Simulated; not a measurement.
GeSe in space group Pnma (No. 62; Ge on 4c, Se on 4c), r²SCAN+D4 (plane waves, PAW). The conduction-band minimum lies at Γ, with 1 equivalent valley. Second derivatives d²E/dk² of the lowest band at one valley (eV·Å²), along Cartesian directions:

| direction | d²E/dk² |
|---|---|
| [100] | 78.38 |
| [010] | 5.779 |
| [001] | 3.000 |
| [110] | 42.16 |
| [101] | 40.76 |
| [011] | 4.388 |

Question: Find the principal effective masses, the density-of-states mass and the conductivity mass.

Answer: Off-diagonal terms follow from H_xy = H[110] − (H_xx + H_yy)/2, and m*/mₑ = 7.620 eV·Å² over each eigenvalue: 0.097, 1.3, 2.5. One valley's DOS mass (m₁m₂m₃)^(1/3) = 0.69, conductivity mass 3/(Σ 1/mᵢ) = 0.26 mₑ.

Question: What effective density of states Nc follows at 300 K for parabolic valleys?

Answer: Nc = 2.509e19 × 1 × (0.69)^(3/2) ≈ 1.4e19 cm⁻³.

The r²SCAN+D4 relaxation kept the symmetry of its start. Scalar-relativistic: spin–orbit coupling is off unless named, which matters more the heavier the elements.

Potentials: the earlier of the program's two PAW sets. The files were generated under PBE; for other functionals the program regenerates the frozen cores, and for LDA and PBEsol the local potential too.

Edges and masses are those of Kohn–Sham bands, whose gap is no quasiparticle gap.
